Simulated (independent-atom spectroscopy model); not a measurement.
## Electron backscattering and penetration of HfSe₂Cl₁₂

Material: HfSe₂Cl₁₂, density 2.978 g/cm³ (from a DFT-relaxed cell). Monte Carlo simulation with 6000 electron tracks, free-atom Dirac elastic cross sections and the Joy-Luo stopping power; no straggling, secondaries or channelling.

Input settings:

```yaml
task: "sem"
elements: ["Hf", "Se", "Cl"]
counts: [1, 2, 12]
density: 2.978   # g/cm^3
beam_energy: [2, 3, 5]   # keV
tilt: 30   # deg
```

Beam tilt 30° from the normal.

```tsv
beam (keV)	backscatter coefficient	mean exit energy / beam energy	depth holding 99 % of tracks (nm)	median deposition depth (nm)	radius holding 90 % of exits (nm)
2	0.32	0.68	82	24	43
3	0.32	0.68	150	44	83
5	0.32	0.69	320	97	190
```

Run: 0.36 s of CPU time on 1 thread of Intel(R) Xeon(R) Processor @ 2.60GHz (shared host), peak memory 0.87 GiB.
